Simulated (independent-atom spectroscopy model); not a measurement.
X-ray reflectivity of Hf / In / AlAs / SiO₂

Simulated: specular X-ray reflectivity by Parratt recursion with Névot-Croce roughness and Henke factors; no beam divergence or background; θ is the grazing angle of incidence, not 2θ. Photon energy 8047.8 eV; layers from the top.

```
layer  density (g/cm³)  thickness (nm)  roughness of its top (nm)
   Hf            13.08            8.77                        0.7
   In             6.99            38.1                        0.4
 AlAs             3.22            49.1                       0.78
 SiO₂              2.2       substrate                       0.87
```

(θ (°), log₁₀ R): (0.060, -0.01), (0.070, -0.01), (0.080, -0.01), (0.090, -0.01), (0.100, -0.02), (0.110, -0.02), (0.120, -0.02), (0.130, -0.02), (0.140, -0.02), (0.150, -0.03), (0.160, -0.03), (0.170, -0.03), (0.180, -0.03), (0.190, -0.03), (0.200, -0.04), (0.210, -0.04), (0.220, -0.04), (0.230, -0.04), (0.240, -0.05), (0.250, -0.05), (0.260, -0.05), (0.270, -0.06), (0.280, -0.06), (0.290, -0.06), (0.300, -0.07), (0.310, -0.07), (0.320, -0.08), (0.330, -0.09), (0.340, -0.10), (0.350, -0.11), (0.360, -0.12), (0.370, -0.14), (0.380, -0.16), (0.390, -0.18), (0.400, -0.22), (0.410, -0.25), (0.420, -0.27), (0.430, -0.29), (0.440, -0.32), (0.450, -0.37)

The reflectivity stays below one half from 0.44° on. Away from its ends the grid shows no minima deeper than 0.02 in log₁₀ R, and log₁₀ R is -0.4 at 0.45°.
